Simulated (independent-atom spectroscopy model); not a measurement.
Calculated thin-foil intensities (RBEB ionisation, xraylib yields and rates) for an ideal detector. Only a fixed set of main lines is modelled (Kα, Kβ; from Sc Lℓ, Lη, Lα, Lβ1-4,6,15, Lγ1-3; from Gd Mα and Mβ, which are rough), and Siegbahn partners within 80 eV are merged at their weighted mean. Lines under 0.5 % are left out. Conditions: 200 keV beam, spectrum up to 20 keV.

**Question.** Which composition gives this spectrum?

```
energy (keV)  relative intensity
       0.743                 3.9
       0.760                 1.0
       0.851                53.0
       0.868                14.6
       0.940                 2.8
       1.740               100.0
       1.836                 2.8
       4.453                 2.2
       4.929                0.67
       5.031                55.1
       5.489                24.3
       5.497                 3.7
       5.593                 5.6
       5.851                 9.0
       6.327                 4.1
       6.610                 2.2
       7.472                56.7
       8.265                 7.7
```

In this model the signal per atom, relative to the largest, is 1.00 for the peak at 7.472, 0.881 for the peak at 1.740, 0.972 for the peak at 5.031.

A. PrSi₂Ni₉
B. PrSiNi
C. PrSi₂Ni
D. Pr₃Si₃Ni

**Answer.** C. Assignments: 0.743 Ni Lℓ, 0.760 Ni Lη, 0.851 Ni Lα1,2, 0.868 Ni Lβ1, 0.940 Ni Lβ3,4, 1.740 Si Kα1,2, 1.836 Si Kβ1,3, 4.453 Pr Lℓ, 4.929 Pr Lη, 5.031 Pr Lα1,2, 5.489 Pr Lβ1, 5.497 Pr Lβ4, 5.593 Pr Lβ3, 5.851 Pr Lβ2,15, 6.327 Pr Lγ1, 6.610 Pr Lγ2,3, 7.472 Ni Kα1,2, 8.265 Ni Kβ1,3. Intensity over signal per atom gives Ni 56.7/1.00 ≈ 57, Si 100.0/0.881 ≈ 110, Pr 55.1/0.972 ≈ 57, in the ratio 1 : 2 : 1.
